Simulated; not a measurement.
# Vacancy hop by nudged elastic band: BaZn2P2

Launch command:

```bash
dft run input.yaml --threads 4 --pin off --max-ram 8192MiB --backend cpu --events-out ev --progress --plain --runs-dir out
```

Input:

```yaml
crystal:
  lattice:
    - [0.0, 7.982716, 0.0]
    - [7.982716, 0.0, 0.0]
    - [1.995679, 1.995679, -6.56851]
  atoms:
    - { symbol: Ba, position: [-0.00436456, -0.00237584, 0.00153308] }
    - { symbol: P, position: [0.18175636, 0.18612916, 0.27437244] }
    - { symbol: P, position: [0.31830138, 0.31995857, 0.72221101] }
    - { symbol: Zn, position: [0.37350222, 0.12536543, 0.49683667] }
    - { symbol: Zn, position: [0.12822641, 0.3739313, 0.50180235] }
    - { symbol: Ba, position: [0.00045475, 0.49895662, -0.00271548] }
    - { symbol: P, position: [0.1834824, 0.67737981, 0.27859503] }
    - { symbol: P, position: [0.32329375, 0.81783417, 0.72236391] }
    - { symbol: Zn, position: [0.37599208, 0.62387461, 0.49753208] }
    - { symbol: Zn, position: [0.12341336, 0.8761802, 0.50248243] }
    - { symbol: Ba, position: [0.50156173, -0.00127112, 0.00059616] }
    - { symbol: P, position: [0.67580143, 0.1812649, 0.28101372] }
    - { symbol: P, position: [0.81857511, 0.31593735, 0.72083939] }
    - { symbol: Zn, position: [0.62223625, 0.37528603, 0.49711575] }
    - { symbol: Ba, position: [0.49955747, 0.49909999, 0.00251673] }
    - { symbol: P, position: [0.6803171, 0.67365238, 0.2762193] }
    - { symbol: P, position: [0.81624815, 0.82246533, 0.71891521] }
    - { symbol: Zn, position: [0.87719202, 0.62439529, 0.50056596] }
    - { symbol: Zn, position: [0.62424238, 0.87198214, 0.50198455] }
kpoints:
  mp_grid: { grid: [2, 2, 2] }
magnetization:
  spin_polarized: false
scf:
  occupations: { method: fermi_dirac, width: 0.05 }
hamiltonian:
  pseudopotentials: { kind: paw }
  xc: pbe
basis:
  ecutwfc: 420
neb:
  images: 3
  relax_end_points: true
  climbing: true
  f_tol: 0.1
  max_iterations: 40
  order_check: false
  final_atoms:
    - { symbol: Ba, position: [-0.00436456, -0.00237584, 0.00153308] }
    - { symbol: P, position: [0.18175636, 0.18612916, 0.27437244] }
    - { symbol: P, position: [0.31830138, 0.31995857, 0.72221101] }
    - { symbol: Zn, position: [0.37350222, 0.12536543, 0.49683667] }
    - { symbol: Zn, position: [0.12822641, 0.3739313, 0.50180235] }
    - { symbol: Ba, position: [0.00045475, 0.49895662, -0.00271548] }
    - { symbol: P, position: [0.1834824, 0.67737981, 0.27859503] }
    - { symbol: P, position: [0.32329375, 0.81783417, 0.72236391] }
    - { symbol: Zn, position: [0.37599208, 0.62387461, 0.49753208] }
    - { symbol: Zn, position: [-0.12548614, 1.12126566, 0.50387401] }
    - { symbol: Ba, position: [0.50156173, -0.00127112, 0.00059616] }
    - { symbol: P, position: [0.67580143, 0.1812649, 0.28101372] }
    - { symbol: P, position: [0.81857511, 0.31593735, 0.72083939] }
    - { symbol: Zn, position: [0.62223625, 0.37528603, 0.49711575] }
    - { symbol: Ba, position: [0.49955747, 0.49909999, 0.00251673] }
    - { symbol: P, position: [0.6803171, 0.67365238, 0.2762193] }
    - { symbol: P, position: [0.81624815, 0.82246533, 0.71891521] }
    - { symbol: Zn, position: [0.87719202, 0.62439529, 0.50056596] }
    - { symbol: Zn, position: [0.62424238, 0.87198214, 0.50198455] }
```

Origin of the cell: a database entry, scaled a little.

The cell is 2×2×1 cells of BaZn2P2 with one Zn taken out; atom 10 (Zn) hops into the empty site, 2.79 Å away before the end points are relaxed. All atoms were shaken by about 0.02 Å first.

Output (shortened):

```
Warning: neb: disabling space-group detection — the band's intermediate images generally break the endpoint symmetry, so no spatial operation reduces the k-mesh or symmetrises the density, ex […]
Pseudopotentials: kind: paw
Pseudopotential: Ba, paw, valence charge 10, recommended cutoff 420 eV (normal), Ba.paw
Pseudopotential: P, paw, valence charge 5, recommended cutoff 420 eV (normal), P.paw
Pseudopotential: Zn, paw, valence charge 12, recommended cutoff 420 eV (normal), Zn.paw
Functional definition: PBE
  exchange = pbe_x(kappa = kappa, mu = beta*pi^2/3)
  correlation = pbe_c(beta = beta)
parallel-image band execution: 3 concurrent image workers
NEB image 0
Crystal: 19 atoms, lattice volume = 418.570 Å³
Basis set: ecut = 420 eV, 8167 PW (Γ), exchange–correlation on 108×108×96 points (8 copies of the dense FFT grid, shifted against one another)
[… 9 lines left out …]
Initial density: superposition of atomic densities (neutral atoms: chi_scale 0, normalization atom), corrected by the library's trained network
Functional: x = pbe(κ = 0.804, μ = 0.219515), c = pbe(β = 0.066725)
SCF iter   1: F=—  HF=-53088.366975 eV  Δρ=2.31e-3  dr2=8.18e-2  defer=58
SCF iter   2: F=—  HF=-53088.353213 eV  Δρ=1.24e-3  dr2=2.72e-2  defer=82
SCF iter   3: F=—  HF=-53088.349563 eV  Δρ=6.65e-4  dr2=3.45e-3  defer=82
[… 4 lines left out …]
SCF iter   8: F=—  HF=-53088.348949 eV  Δρ=2.31e-5  dr2=1.85e-6  defer=86
SCF iter   9: F=—  HF=-53088.348949 eV  Δρ=6.58e-6  dr2=3.17e-7  defer=86
SCF iter  10: F=-53088.348949 eV  HF=-53088.348949 eV  Δρ=2.60e-6  dr2=7.12e-8
NEB iter   1: max|band force component| = 2.237e0 eV/Å  barrier→ = 1.0232 eV  barrier← = 1.0229 eV  Δτ_max = 0.1454 Å  (61 SCF iters)
NEB iter   2: max|band force component| = 4.800e-1 eV/Å  barrier→ = 0.5503 eV  barrier← = 0.5499 eV  CI = image 2  Δτ_max = 0.0451 Å  (30 SCF iters)
NEB iter   3: max|band force component| = 1.149e-1 eV/Å  barrier→ = 0.5278 eV  barrier← = 0.5275 eV  CI = image 2  Δτ_max = 0.0155 Å  (27 SCF iters)
NEB iter   4: max|band force component| = 1.452e-2 eV/Å  barrier→ = 0.5253 eV  barrier← = 0.5250 eV  CI = image 2  Δτ_max = 0.0000 Å  (24 SCF iters)
--- NEB band (5 images, 4 band iterations, 142 SCF iterations, 63 more in tests of the images' electronic states and relaxations of end points) ---
  forward barrier  = 0.525330 eV
  backward barrier = 0.524985 eV
  lagrangian_above_aufbau_ev (what the smearing adds, to first order; not taken off the barriers): saddle image -0.046952 eV, end points -0.053930 and -0.054921 eV
  climbing image's point = of an order that was not read
  energies are F+E_penalty+E_count in eV, relative to image 0
  image     s (Å)  Δ vs image 0  max|band force component| (eV/Å)
      0    0.0000      0.000000                                 —
      1    0.6406      0.274749                          1.452e-2
  *   2    1.2817      0.525330                          1.034e-2
      3    1.9296      0.270547                          1.428e-2
      4    2.5771      0.000345                                 —
```

The converged band:

```tsv
image	path over all atoms (Å)	ΔF (eV)	Zn x	y	z (Å)
0	0.00	0.000	8.09	1.87	-3.28
1	0.64	0.275	8.52	1.45	-3.28
2	1.28	0.525	8.97	1.00	-3.28
3	1.93	0.271	9.43	0.53	-3.28
4	2.58	0.000	9.86	0.11	-3.28
```

Highest image (2), forces in eV/Å:

```xyz
19
Lattice="0.000 7.983 0.000 7.983 0.000 0.000 1.996 1.996 -6.569" Properties=species:S:1:pos:R:3:forces:R:3 pbc="T T T" image=2
Ba   -0.008   -0.002    0.002    0.000   -0.001    0.000
P     2.071    2.077   -1.663    0.001    0.000    0.003
P     3.980    3.985   -4.644    0.001    0.001    0.002
Zn    1.926    3.964   -3.207    0.010    0.004    0.004
Zn    3.958    1.931   -3.207    0.004    0.010    0.005
Ba    3.983   -0.002    0.002    0.000    0.000    0.000
P     6.022    1.959   -1.835   -0.002   -0.001    0.001
P     8.009    3.947   -4.731    0.001    0.002   -0.001
Zn    6.083    3.885   -3.283    0.001   -0.001    0.000
Zn    8.972    0.996   -3.282    0.000    0.000    0.000
Ba   -0.008    3.989    0.001    0.000    0.001    0.001
P     1.955    6.028   -1.835   -0.001   -0.002    0.001
P     3.941    8.013   -4.731    0.002    0.001   -0.001
Zn    3.880    6.088   -3.283   -0.002    0.003    0.000
Ba    3.984    3.989    0.002    0.000    0.001    0.000
P     5.983    5.988   -1.921   -0.001   -0.001   -0.002
P     7.892    7.897   -4.902    0.000   -0.001   -0.004
Zn    6.004    8.042   -3.358   -0.004   -0.010   -0.005
Zn    8.036    6.010   -3.358   -0.010   -0.004   -0.005
```

Barrier of this path: 0.53 eV forwards, 0.52 eV backwards, after 4 band iterations.

Caveats: the k mesh is coarse if the cell is a metal; a small cell with a neutral vacancy and no spin, whose shape can make like sites unlike; the cell is held at a rescaled volume, and strain moves barriers; the hop was drawn among near neighbours and need not be the easiest path; few images and a loose tolerance, and neither the top nor the ends were tested for their order.

It ran for 71 s on 4 threads of AMD EPYC 9R45 96-Core Processor (Zen 5), with other jobs on the host, peak memory 2.2 GiB, from the program's own first density.
